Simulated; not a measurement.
The relaxed structure here is a generated cell of SiW: the first start was made by placing the elements on the sites of a structure type, and the end was not matched to a known phase here, so it may be hypothetical.

One stationary structure of SiW. Space group Fm-3m (No. 225), rock salt type. Method: r2SCAN (plane waves to 500 eV, PAW, scalar-relativistic).

```cif
data_SiW
_chemical_formula_sum 'Si1 W1'
_space_group_name_H-M_alt 'P 1'
_space_group_IT_number 1
_cell_length_a 3.53400
_cell_length_b 3.53400
_cell_length_c 3.53400
_cell_angle_alpha 60.000
_cell_angle_beta 60.000
_cell_angle_gamma 60.000
loop_
_space_group_symop_operation_xyz
  'x, y, z'
loop_
_atom_site_label
_atom_site_type_symbol
_atom_site_fract_x
_atom_site_fract_y
_atom_site_fract_z
_atom_site_occupancy
Si1 Si 0.00000 0.00000 0.00000 1
W1 W 0.50000 0.50000 0.50000 1
```

| Property | Value |
|---|---|
| Volume per atom | 15.60 Å³ |
| Density | 11.28 g/cm³ |
| Band gap | zero (metallic) |
| Density of states at the Fermi level | about 0.81 states/eV/atom (0.05 eV Fermi–Dirac broadening, 16×16×16 k-mesh) |
| Shortest distances | Si–W 2.50 Å; Si–Si 3.53 Å; W–W 3.53 Å |
| k-mesh | 16×16×16 |

Band energies at high-symmetry points (eV from the Fermi level; labels of this space group; no spin-orbit coupling), from −5 eV up to 1.3 eV:

| point | energies |
|---|---|
| Γ | -2.20 -2.20 -2.20 -1.71 -1.71 |
| X | -4.66 -4.28 -0.50 -0.50 -0.46 |
| U | -4.70 -3.05 -1.10 1.02 |
| K | -4.70 -3.05 -1.10 1.02 |
| L | -4.31 -4.31 0.78 0.78 |
| W | -4.68 -4.68 -4.48 0.56 1.19 1.19 |

No spin polarisation in the result.

The run could not lose the symmetry of its start; a randomly shaken copy of 4 atoms returns to this structure.

All atoms sit on sites fixed by symmetry, so only the cell could relax.
